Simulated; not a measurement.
Rb₂Ba₈LiSb₆O₂: field gradients at two levels of theory

Cell: a Materials Project structure (computed, not necessarily an observed phase).

```
CELL_PARAMETERS angstrom
9.25303 0.00000 0.00000
-0.62862 9.26459 0.00000
-4.37069 -4.55390 8.22762
ATOMIC_POSITIONS crystal
Rb 0.99707 0.99392 0.00187
Rb 0.50837 0.50628 0.00347
Ba 0.69396 0.20939 0.71157
Ba 0.00325 0.51811 0.71158
Ba 0.99906 0.45539 0.29201
Ba 0.48067 0.70146 0.68199
Ba 0.33163 0.79510 0.29274
Ba 0.19255 0.02593 0.71735
Ba 0.49549 0.31268 0.30751
Ba 0.79440 0.02549 0.31875
Li 0.03870 0.79924 0.35089
Sb 0.61249 0.11498 0.99636
Sb 0.13458 0.37224 0.00688
Sb 0.38194 0.88530 0.99730
Sb 0.88585 0.63024 0.01601
Sb 0.24217 0.24014 0.49747
Sb 0.75886 0.75587 0.49558
O 0.22526 0.75156 0.47873
O 0.74513 0.26561 0.50943
```

Atoms are numbered from 1 in the order listed; like atoms form one site, named after its first atom.

First run. Computed with an electronic-structure code: DFT, PBE, plane waves and PAW, scalar-relativistic, 420 eV cutoff, Γ-centred 4×4×4 k-points, Fermi–Dirac smearing 0.05 eV.

```tsv
site	atom	V_zz (10²¹ V/m²)	η
Rb1	1	-3.69	0.90
Rb2	2	-3.83	0.74
Ba3	3	-9.38	0.48
Ba5	5	-7.14	0.68
Ba7	7	-7.57	0.62
Ba8	8	-3.42	0.78
Ba9	9	-11.76	0.39
Ba10	10	-6.31	0.52
Sb12	12	45.7	0.12
Sb14	14	46.0	0.12
Sb15	15	30.2	0.25
Sb16	16	7.48	0.73
Sb17	17	7.76	0.75
O18	18	0.59	0.32
```

Second run. The same atoms and settings, except that the functional is r2SCAN and the cutoff is 500 eV.

Q: What does the second run give?

A: 

| site | atom | V_zz | η | change of V_zz |
| --- | --- | --- | --- | --- |
| Rb1 | 1 | -4.10 | 0.85 | -0.41 |
| Rb2 | 2 | -4.26 | 0.70 | -0.43 |
| Ba3 | 3 | -9.74 | 0.49 | -0.36 |
| Ba5 | 5 | -7.41 | 0.72 | -0.27 |
| Ba7 | 7 | -7.86 | 0.65 | -0.29 |
| Ba8 | 8 | -3.56 | 0.84 | -0.14 |
| Ba9 | 9 | -12.15 | 0.40 | -0.39 |
| Ba10 | 10 | -6.37 | 0.55 | -0.06 |
| Sb12 | 12 | 47.3 | 0.12 | +1.56 |
| Sb14 | 14 | 47.5 | 0.12 | +1.56 |
| Sb15 | 15 | 30.2 | 0.27 | +0.03 |
| Sb16 | 16 | 7.09 | 0.78 | -0.39 |
| Sb17 | 17 | 7.36 | 0.80 | -0.40 |
| O18 | 18 | 0.60 | 0.55 | +0.01 |

The largest change of V_zz is on Sb14, from 46.0 to 47.5. In per cent, |V_zz| changes by +11 on Rb, +1 to +4 on Ba, -5 to +3 on Sb (all sites that start above 2). Where |V_zz| stays above 0.1, η moves most on O18, from 0.32 to 0.55. The table leaves out 5 of the 19 sites, with |V_zz| up to 27.16; their tensors move by 0.36 at most along any direction. The statements above cover all sites.

With no gap above 0.1 eV, as in a metal, the gradients can converge slowly in k. Without spin–orbit coupling (the program notes it for Ba, Rb and Sb) the gradients can shift by some per cent, and by up to a factor of two, as the program warns. With these PAW files V_zz is typically within 2 to 3 % of all-electron values, but misses above 10 % occur on Li, Sb.

Time and hardware: of two timed runs behind this (inputs of 19 atoms), the shorter took 10 min of wall time and the longer 20 min, on 2 threads of Intel Xeon at 2.5 GHz (Skylake/Cascade Lake). Launch command: `dft run input.yaml --threads 2 --pin off --max-ram 5120MiB --backend cpu --events-out ev --progress --plain --runs-dir out`. The hosts were shared, so the times are rough. The program was a development build.
